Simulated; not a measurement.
A: TiC (rock salt), a = b = c = 4.2932 Å, α = β = γ = 90.00°
B: CaPd$_{3}$O$_{4}$ (space group Pm-3n), a = 5.7264 Å, b = 5.7264 Å, c = 5.7264 Å, α = 90.00°, β = 90.00°, γ = 90.00°
C: hypothetical Te (diamond), a = 7.0606 Å, b = 7.0606 Å, c = 7.0606 Å, α = 90.00°, β = 90.00°, γ = 90.00°
D: Al₂Cu (space group Fm-3m), a = b = c = 5.727 Å, α = β = γ = 90.00°

Scan: energy against volume (even scaling of the relaxed cell, symmetry kept). One method and one kind of scan serve all of them; meshes and ranges differ. Al2Cu is run without spin polarisation. All were relaxed with their symmetry unable to fall. At this level the bands of CaPd3O4 touch or barely overlap. CaPd3O4 is run without spin polarisation and with no Hubbard U. Spin-orbit coupling is left out. Te was placed on the diamond prototype; in this space group it isn't among the measured cells at hand, so it is a hypothetical phase, unless it forms under other conditions. The relaxation of Al2Cu began in I4/mmm and ended in this group. The relaxation of TiC began in Pnma and ended in this group. This structure of Al2Cu comes from the Materials Project and wasn't matched to a measured cell, so whether it has been observed is unchecked; the measured ambient cells at hand have space group No. 140. TiC is run without spin polarisation.

Problem. Put the candidates in order of bulk modulus (fitted), highest first, for PBEsol (plane waves to 420 eV, PAW, scalar-relativistic).

Solution. A (267 GPa), B (186 GPa), D (104 GPa), C (30.3 GPa)

(A scan under strain: stresses follow from slopes of the energy per volume, elastic moduli from its curvatures.)
